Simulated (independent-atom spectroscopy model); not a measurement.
Simulated ion backscattering from a thin film (Rutherford cross sections with L'Ecuyer screening, mean atomic weights, no energy loss or resonances); ideal resolution, and atoms about as light as the ion give no peak. Conditions: 2.3 MeV ⁴He ions, scattering angle 165°.

Question: Which composition gives this spectrum?

```tsv
energy (keV)	relative intensity
1278	14.1
1758	45.0
2057	100.0
```

In this model the signal per atom, relative to the largest, is 0.0470 for the peak at 1278, 0.225 for the peak at 1758, 1.00 for the peak at 2057.

A. PrAl₂Ni₃
B. PrAl₃Ni₂
C. PrAl₄Ni
D. PrAlNi₄

Answer: B. Assignments: 1278 Al, 1758 Ni, 2057 Pr. Intensity over signal per atom gives Al 14.1/0.0470 ≈ 300, Ni 45.0/0.225 ≈ 200, Pr 100.0/1.00 ≈ 100, in the ratio 3 : 2 : 1.
